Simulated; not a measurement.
According to plane-wave PAW r²SCAN, Hg in the body-centred tetragonal structure (I4/mmm) relaxes to a = 3.678 Å, c = 3.943 Å. Hg has 8 nearest neighbours from 3.26 Å (cubic).

Electronic character: metallic (no gap).

The first step of the workflow began from a Materials Project structure, measured or hypothetical; the Crystallography Open Database copy checked does not list it. It is not the usual solid phase (space group No. 166). Symmetry was held in the r²SCAN relaxation; its stability against distortions is not shown here. The substance is a gas or liquid at ambient conditions. Axis ratios of metals converge slowly with the k-mesh, so a and c are less sure than the volume. Spin–orbit coupling is left out wherever it is not named.

Potentials: the later of the program's two PAW sets.
